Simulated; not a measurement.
Mo2ZrC2O2:
```
CELL_PARAMETERS angstrom
      3.02348     0.00000     0.00000
     -1.51174     2.61841     0.00000
      0.00000     0.00000    42.00000
ATOMIC_POSITIONS crystal
  O  0.66667 0.33333 0.40728
  Mo 0.33333 0.66667 0.43534
  C  0.66667 0.33333 0.46526
  Zr 0.00000 0.00000 0.50000
  C  0.33333 0.66667 0.53474
  Mo 0.66667 0.33333 0.56466
  O  0.33333 0.66667 0.59272
```
Free-standing layer in the xy plane with vacuum along z and no interaction between images.

Relaxed with PBE.

Decompose the optical modes at Γ and say which are infrared and Raman allowed.

Point group -3m: 3A1g + 3A2u + 3Eg + 3Eu. Infrared: A2u, Eu. Raman: A1g, Eg.

Assign frequencies (DFPT, PBE in a plane-wave PAW code).

Eg 98, Eu 135, A1g 165, A2u 296, Eg 408, Eu 409, A2u 616, A1g 617, Eu 618, Eg 645, A2u 741, A1g 753 cm⁻¹.

Space group P-3m1 (ordered double-metal MXene-type). The layer was typed in or built on a layer type; whether it exists free-standing was not checked. The PBE relaxation kept the symmetry of its start; whether a distortion lowers the energy is not shown. No spin polarisation was allowed. No Hubbard U is applied. A small band overlap can be real or an error of a semilocal functional. As this level gives no gap, phonon frequencies hold no LO–TO term and depend on the k-mesh and smearing (Fermi–Dirac, 0.1 eV here).

Potentials: the later of the program's two PAW sets.
